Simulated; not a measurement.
V4GaS8:
```cif
data_GaS8V4
_chemical_formula_sum 'V4 Ga1 S8'
_space_group_name_H-M_alt 'P 1'
_space_group_IT_number 1
_cell_length_a 6.86089
_cell_length_b 6.86089
_cell_length_c 6.86089
_cell_angle_alpha 60.000
_cell_angle_beta 60.000
_cell_angle_gamma 60.000
loop_
_space_group_symop_operation_xyz
  'x, y, z'
loop_
_atom_site_label
_atom_site_type_symbol
_atom_site_fract_x
_atom_site_fract_y
_atom_site_fract_z
_atom_site_occupancy
V1 V 0.60605 0.60605 0.18184 1
V2 V 0.60605 0.18184 0.60605 1
V3 V 0.18184 0.60605 0.60605 1
V4 V 0.60605 0.60605 0.60605 1
Ga1 Ga 0.00000 0.00000 0.00000 1
S1 S 0.86433 0.86433 0.40700 1
S2 S 0.86433 0.40700 0.86433 1
S3 S 0.40700 0.86433 0.86433 1
S4 S 0.86433 0.86433 0.86433 1
S5 S 0.37149 0.37149 0.88553 1
S6 S 0.37149 0.88553 0.37149 1
S7 S 0.88553 0.37149 0.37149 1
S8 S 0.37149 0.37149 0.37149 1
```
The run started spin-polarised and ended ferromagnetic, with 5 μB per cell.

Relaxed with r²SCAN.

Question: Which orbitals make up the states near the Fermi level in r²SCAN in a plane-wave PAW code?

Answer: Within 0.5 eV of the Fermi level: V 3d 85 %, S 3p 11 %. Projections are on Löwdin-orthogonalised atomic valence shells; empty p or d shells of many metals are not among them.

Question: Tabulate the density of states.

Answer: States/eV per cell of 13 atoms, in 0.25 eV bins, energy from the Fermi level.

| E (eV) | total | S 3p | V 3d | Ga 4p |
|---|---|---|---|---|
| -7.85 | 0.99 | 0.59 | 0.05 | 0.01 |
| -7.60 | 1.78 | 1.04 | 0.08 | 0.03 |
| -7.35 | 2.24 | 1.28 | 0.11 | 0.03 |
| -7.10 | 2.08 | 1.13 | 0.10 | 0.02 |
| -6.85 | 0.02 | 0.01 | 0.00 | 0.00 |
| -6.60 | 0.66 | 0.47 | 0.08 | 0.04 |
| -6.35 | 2.10 | 1.53 | 0.23 | 0.12 |
| -6.10 | 6.36 | 4.61 | 0.79 | 0.43 |
| -5.85 | 8.31 | 6.04 | 1.08 | 0.34 |
| -5.60 | 8.66 | 6.31 | 1.22 | 0.25 |
| -5.35 | 13.48 | 10.53 | 1.66 | 0.31 |
| -5.10 | 8.91 | 6.83 | 1.24 | 0.15 |
| -4.85 | 4.81 | 3.49 | 0.80 | 0.07 |
| -4.60 | 6.53 | 4.68 | 1.23 | 0.19 |
| -4.35 | 10.33 | 7.46 | 2.03 | 0.32 |
| -4.10 | 9.65 | 6.86 | 2.09 | 0.18 |
| -3.85 | 12.71 | 9.00 | 2.78 | 0.22 |
| -3.60 | 20.99 | 14.25 | 5.57 | 0.34 |
| -3.35 | 22.04 | 15.33 | 5.56 | 0.20 |
| -3.10 | 6.96 | 5.05 | 1.46 | 0.03 |
| -2.85 | 6.07 | 4.24 | 1.49 | 0.08 |
| -2.60 | 11.10 | 8.69 | 1.83 | 0.16 |
| -2.35 | 11.17 | 9.12 | 1.43 | 0.19 |
| -2.10 | 6.60 | 5.11 | 1.08 | 0.15 |
| -1.85 | 4.77 | 3.24 | 1.24 | 0.11 |
| -1.60 | 5.25 | 2.15 | 2.81 | 0.07 |
| -1.35 | 8.12 | 2.04 | 5.84 | 0.02 |
| -1.10 | 3.29 | 0.31 | 2.86 | 0.03 |
| -0.85 | 9.17 | 1.16 | 7.66 | 0.04 |
| -0.60 | 0.38 | 0.07 | 0.28 | 0.00 |
| -0.35 | 0.95 | 0.16 | 0.70 | 0.01 |
| -0.10 | 3.03 | 0.48 | 2.35 | 0.02 |
| 0.15 | 2.25 | 0.17 | 1.97 | 0.00 |
| 0.40 | 16.62 | 1.69 | 14.41 | 0.11 |
| 0.65 | 5.02 | 0.86 | 3.70 | 0.09 |
| 0.90 | 10.17 | 1.28 | 8.31 | 0.09 |
| 1.15 | 10.81 | 2.55 | 7.72 | 0.10 |
| 1.40 | 6.49 | 1.80 | 4.17 | 0.06 |
| 1.65 | 8.31 | 1.45 | 5.70 | 0.23 |
| 1.90 | 9.61 | 1.90 | 6.63 | 0.24 |
| 2.15 | 11.81 | 3.14 | 7.87 | 0.17 |
| 2.40 | 13.42 | 3.09 | 9.31 | 0.16 |
| 2.65 | 11.23 | 2.74 | 7.55 | 0.15 |
| 2.90 | 9.85 | 2.94 | 5.93 | 0.15 |
| 3.15 | 8.89 | 3.01 | 4.74 | 0.14 |
| 3.40 | 3.84 | 1.20 | 1.76 | 0.13 |
| 3.65 | 6.96 | 2.35 | 3.39 | 0.14 |
| 3.90 | 2.43 | 0.84 | 0.43 | 0.16 |
| 4.15 | 2.56 | 0.84 | 0.30 | 0.29 |
| 4.40 | 1.18 | 0.19 | 0.07 | 0.39 |
| 4.65 | 1.39 | 0.19 | 0.07 | 0.53 |

Space group F-43m. The workflow started from a Materials Project entry (that database holds measured and hypothetical structures alike); the Crystallography Open Database files this formula in space group No. 216, but the cells were not matched. Its standing as an ambient phase is unchecked. The r²SCAN relaxation kept the symmetry of its start; its stability against distortions is not shown here. The final state is ferromagnetic, chosen from 2 collinear starts compared on coarse meshes (ties went to the first, and starts can fall back to one state), not a proven ground state. Other orbital occupations within this spin state were not tried. No Hubbard U is applied. The real compound is a Mott insulator with one unpaired electron per V4 cluster, unlike the high-moment metal found here; semilocal functionals without U, or a wrong spin state, can close a gap. Scalar-relativistic: spin–orbit coupling is off unless named, which matters more the heavier the elements.

Potentials: the later of the program's two PAW sets.
